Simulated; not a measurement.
C in space group P4_2/mmc (No. 131; C on 2e, C on 4i) at seven volumes, plane-wave PAW PBEsol, shape and atoms relaxed at each. One row is withheld.

| V (Å³/atom) | P (GPa) |
|---|---|
| 6.036 | 37.17 |
| 6.235 | 22.96 |
| 6.434 | 10.66 |
| 6.633 | 0.00 |
| 6.832 | -9.28 |
| 7.031 | -17.49 |
| 7.230 | ? |

Question: Fit the shown pressures and predict the withheld one.

Answer: P = (3/2)B₀(x^(7/2) − x^(5/2))[1 + (3/4)(B′ − 4)(x − 1)] with x = (V₀/V)^(2/3). Least squares on the six rows gives V₀ = 6.633 Å³/atom, B₀ = 333 GPa, B′ = 3.61. At V = 7.230, x = 0.9442 and P = -24.55 GPa. The run itself gave -24.42 GPa.

The start of the workflow was typed in or built on a structure type; neither database checked (COD, Materials Project) lists it. It is not the phase usual at ambient conditions (space group No. 194, 227). The cell was relaxed with PBEsol under the symmetry of its start; of distortions, only those at the zone centre were tested.

Potentials: the earlier of the program's two PAW sets. The files were generated under PBE; for other functionals the program regenerates the frozen cores, and for LDA and PBEsol the local potential too.
